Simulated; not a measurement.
A geometry of BaF2 away from equilibrium: step 12 of the relaxation of a randomly generated symmetric cell of BaF2 (space group No. 35). Computed with PBEsol (plane waves to 420 eV, PAW, scalar-relativistic). Γ-centred k-mesh 7×7×6 on the run's cell (coarser than for final values), Fermi–Dirac smearing 0.05 eV.

```xyz
3
Lattice="2.4065 -2.8548 0.0000 2.4065 2.8548 0.0000 0.0000 0.0000 4.6998" Properties=species:S:1:pos:R:3:forces:R:3 pbc="T T T" free_energy=-7468.361 pressure_GPa=7.8
Ba     2.4065     0.0000     4.7048    0.0000    0.0000    0.0004
F      2.4065     0.0000     2.3550    0.0000    0.0000   -0.0003
F      0.0000     0.0000     0.0055    0.0000    0.0000   -0.0002
```

Positions in Å, forces in eV/Å, free energy of the cell in eV (comparable only within this code, potentials and settings). Largest force: all forces are below 0.005 eV/Å; the geometry lies 0.10 eV/atom above the end of its relaxation.

No spin polarisation in the result.

The run could not lose the symmetry of its start: the end is stationary, and may be a saddle point rather than a minimum.

The end of the path is a generated cell of BaF2: the first start was made by a random draw of sites in a space group, and the end was not matched to a known phase here, so it may be hypothetical. Known forms of BaF2 include space group No. 225.
